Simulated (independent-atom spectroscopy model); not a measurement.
**Core-loss edges of MgVP₂O₇**

Material: MgVP₂O₇, density 3.312 g/cm³ (from a DFT-relaxed cell). Calculated core-loss signals from Born partial cross sections, each subshell integrated from its own tabulated edge; fine structure, white lines and giant resonances are missing. The tabulated P 2p energy lies about 5 eV above that of elemental phosphorus, near the values of phosphates. Listed are K, p, d and f edges from 35 to 3200 eV; where a pair is split by more than 0.35 of the window only the lower edge is given, and overlap of windows is ignored.

Conditions: 200 keV beam, collection semi-angle 20 mrad, window 100 eV.

```
edge (eV)  assignment  relative intensity  cross section (b)
       37      V M2,3                38.1              76300
       49     Mg L2,3               100.0             201000
      135      P L2,3                67.2              67400
      512      V L2,3                 3.1               6230
      532         O K                 6.1               1750
     1303        Mg K                0.12                233
     2146         P K               0.062               62.6
```
